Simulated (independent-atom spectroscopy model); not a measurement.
**X-ray reflectivity of Bi₂Se₃ / Ta / NbN / SiC**

Simulated: specular X-ray reflectivity by Parratt recursion with Névot-Croce roughness and Henke factors; no beam divergence or background; θ is the grazing angle of incidence, not 2θ. Photon energy 8047.8 eV; layers from the top.

```
 layer  density (g/cm³)  thickness (nm)  roughness of its top (nm)
Bi₂Se₃             6.05            4.29                       0.42
    Ta            14.96             5.7                       0.12
   NbN             7.72            4.16                       0.77
   SiC             3.21       substrate                       0.54
```

```csv
θ (°),log₁₀ R
0.1,-0.02
0.15,-0.03
0.2,-0.04
0.25,-0.06
0.3,-0.09
0.35,-0.13
0.4,-0.21
0.45,-0.37
0.5,-0.68
0.55,-1.17
0.6,-1.71
0.65,-2.05
0.7,-2.09
0.75,-2.03
0.8,-2.02
0.85,-2.13
0.9,-2.38
0.95,-2.78
1,-2.96
1.05,-2.70
1.1,-2.52
1.15,-2.47
1.2,-2.56
1.25,-2.75
1.3,-3.06
1.35,-3.49
1.4,-3.96
1.45,-4.20
1.5,-4.22
1.55,-4.23
1.6,-4.17
1.65,-4.08
1.7,-4.03
1.75,-4.05
1.8,-4.10
1.85,-4.09
1.9,-3.99
1.95,-3.87
2,-3.81
2.05,-3.81
```

The reflectivity stays below one half from 0.45° on. Away from its ends the grid shows 4 minima deeper than 0.02 in log₁₀ R, and log₁₀ R is -3.8 at 2.05°.
